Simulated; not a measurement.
KNbO3:
Space group Pm-3m (No. 221); a = 4.026 Å, b = 4.026 Å, c = 4.026 Å, α = 90.00°, β = 90.00°, γ = 90.00°

```tsv
atom	site	symmetry	x	y	z
K	1a	m-3m	0.0000	0.0000	0.0000
Nb	1b	m-3m	0.5000	0.5000	0.5000
O	3c	4/mm.m	0.0000	0.5000	0.5000
```

Relaxed with PBE. DFT-PBE with PAW potentials gives a gap of 1.53 eV.

Task: What gap does HSE06 give on the same cell (PAW)?

Result: 2.75 eV, 1.22 eV more. The hybrid was solved on a coarser mesh and at special points; its gap is the smallest among all of these.

```tsv
k	v1 PBE	c1 PBE	v1 HSE06	c1 HSE06
Γ	-0.65	1.53	-0.71	2.75
R	0.00	5.22	…	…
M	-0.04	4.10	…	…
X	-0.85	1.64	…	…
```

Task: Top valence (v1) and lowest conduction level (c1) in eV from each method's valence maximum (which need not be a listed point): supply the withheld HSE06 values.

Result: 
- R, v1 HSE06: 0.00
- R, c1 HSE06: 6.83
- M, v1 HSE06: -0.04
- M, c1 HSE06: 5.54
- X, v1 HSE06: -0.92
- X, c1 HSE06: 2.86

Cost on shared cores: the PBE run (SCF on a 7×7×7 mesh, then bands and DOS) roughly 16 core-seconds, the HSE06 run (SCF on 4×4×4, then a few points) around 70 core-seconds (rough); the tasks are unlike.

This is a known high-temperature phase of the composition, computed here at zero pressure and temperature. The PBE relaxation kept the symmetry of its start. At this level the phase is dynamically unstable (imaginary phonons). No spin polarisation was allowed. Scalar-relativistic: spin–orbit coupling is off unless named, which matters more the heavier the elements.

Potentials: the later of the program's two PAW sets.
